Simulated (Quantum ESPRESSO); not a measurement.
NaBH4, space group I-4m2 (No. 119):

```
CELL_PARAMETERS angstrom
      0.00000     3.04932     3.00403
      3.00403     0.00000     3.00403
      3.00403     3.04932     0.00000
ATOMIC_POSITIONS crystal
  Na 0.00000 0.00000 0.00000
  B  0.50000 0.50000 0.50000
  H  0.61598 0.14947 0.61598
  H  0.61598 0.61857 0.61598
  H  0.14947 0.61598 0.61857
  H  0.61857 0.61598 0.14947
```
The cell was made here from a computed Materials Project entry: strained by +1 % along the cube axis and by -0.5 % across it, atoms relaxed (PBE without dispersion, pw.x of a modified build of Quantum ESPRESSO, symmetry kept). The parent is NaBH4 in F-43m; whether this form has been observed was not checked. Stability against distortions was not tested.

```
site  Wyckoff letter  site symmetry
----  --------------  -------------
Na                 a           -4m2
B                  b           -4m2
H                  i              m
```

Cores are frozen. Against all-electron runs on small test molecules, this scheme's |Vzz| missed by −3 to +1 % on H.

### Question
Where does symmetry force the field gradient to vanish or to be axial, and what does PBE PAW (JTH datasets; density from pw.x of Quantum ESPRESSO, gradients reconstructed from it by a script) give?

### Answer
```json
[
 {"site": "Na", "by symmetry": "axial, η = 0 (an axis of order 3 or more)", "Vzz (a.u.)": "under 0.02", "η_Q": "–"},
 {"site": "B", "by symmetry": "axial, η = 0 (an axis of order 3 or more)", "Vzz (a.u.)": "under 0.02", "η_Q": "–"},
 {"site": "H", "by symmetry": "η is free", "Vzz (a.u.)": "0.179", "η_Q": "0.01"}
]
```
